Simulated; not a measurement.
Formation energies at 0 K from r²SCAN (plane waves, PAW), against the elements in the same set-up, with no fitted corrections:

| phase | ΔH_f (eV/atom) |
|---|---|
| Nb3Au2, I4/mmm (Nb on 2a, Nb on 4e, Au on 4e) | -0.194 |
| Nb3Au, Cmmm (Nb on 4l, Nb on 2d, Au on 2a) | -0.109 |

Task: Is NbAu2, P6/mmm (Nb on 1a, Au on 2d) stable against these phases and the elements? Estimate its formation energy too.

Result: Its ΔH_f is -0.171 eV/atom. The lowest competing mixture is 0.56 Nb3Au2 + 0.44 Au (fractions of atoms) at -0.108 eV/atom, so it lies 64 meV/atom below it and is stable within this set. The full set behind this holds at least three quarters of the ordered compounds of these elements in the selection from the Crystallography Open Database that was checked; others could change the result.

Standing as an ambient phase not checked: NbAu2, P6/mmm (Nb on 1a, Au on 2d); Nb3Au2, I4/mmm (Nb on 2a, Nb on 4e, Au on 4e); Nb3Au, Cmmm (Nb on 4l, Nb on 2d, Au on 2a). Perhaps ordered models of mixed-site phases: Nb3Au, Cmmm (Nb on 4l, Nb on 2d, Au on 2a). All cells were relaxed under the symmetry of their starts (and spin orders); stability against distortions was not tested throughout. Rows with no word on spin ran without spin polarisation. Spin–orbit coupling is left out wherever it is not named.

Potentials: the later of the program's two PAW sets.

Formation energies count from the lowest solids of the elements computed at the same level, not from gases.
